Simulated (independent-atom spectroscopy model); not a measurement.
**Ion backscattering of SmSn₆Ru₄**

Material: SmSn₆Ru₄, density 9.025 g/cm³ (from a DFT-relaxed cell). Calculated for a thin film: kinematic factor at the mean atomic weight, Rutherford cross section in the laboratory frame with L'Ecuyer screening, area = atoms × cross section. Energy loss, isotope splitting and nuclear resonances are left out, resolution is ideal, and atoms about as light as the ion give no peak.

Conditions: 0.1 MeV ¹H ions, scattering angle 170°.

```tsv
energy (keV)	assignment	relative intensity	kinematic factor	cross section (b/sr)
96.1	Ru	52.4	0.9612	235
96.7	Sn	100.0	0.9669	299
97.4	Sm	24.8	0.9738	445
```

Question: How do the shares of the listed intensity compare with the atomic fractions?

Answer: Sn: 56.4 % of the intensity, 54.5 % of the atoms; Ru: 29.6 % of the intensity, 36.4 % of the atoms; Sm: 14.0 % of the intensity, 9.1 % of the atoms. The Rutherford cross section grows roughly as Z².
